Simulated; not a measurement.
Input:

Sc4N3O:
```yaml
crystal:
  lattice:
    - [4.49435, 0.00000, 0.00000]
    - [0.00000, 4.49435, 0.00000]
    - [0.00000, 0.00000, 4.49435]
  atoms:
    - { symbol: Sc, position: [0.00000, 0.50000, 0.50000] }
    - { symbol: Sc, position: [0.00000, 0.00000, 0.00000] }
    - { symbol: Sc, position: [0.50000, 0.50000, 0.00000] }
    - { symbol: Sc, position: [0.50000, 0.00000, 0.50000] }
    - { symbol: O, position: [0.50000, 0.50000, 0.50000] }
    - { symbol: N, position: [0.50000, 0.00000, 0.00000] }
    - { symbol: N, position: [0.00000, 0.50000, 0.00000] }
    - { symbol: N, position: [0.00000, 0.00000, 0.50000] }
```

This is the PBE-relaxed structure.

All from plane-wave PAW PBE, unless another level is named. Give the electronic character.

metallic (no gap).

And the formation energy from the elements (no fitted shifts)?

-2.22 eV/atom.

And the density of states at the Fermi level?

0.17 states/eV per atom (mean over ±0.08 eV).

Space group Pm-3m. The start of the workflow was typed in or built on a structure type; neither database checked (COD, Materials Project) lists it. Whether it is the stable phase at ambient conditions was not checked. Symmetry was held in the PBE relaxation; its stability against distortions is not shown here. The run is not spin-polarised. With an odd number of electrons in the cell and no spin polarisation, the count alone makes it a metal. The references are the lowest solids computed at this level, not always the standard phases (solids in place of the gases).

Potentials: the earlier of the program's two PAW sets.
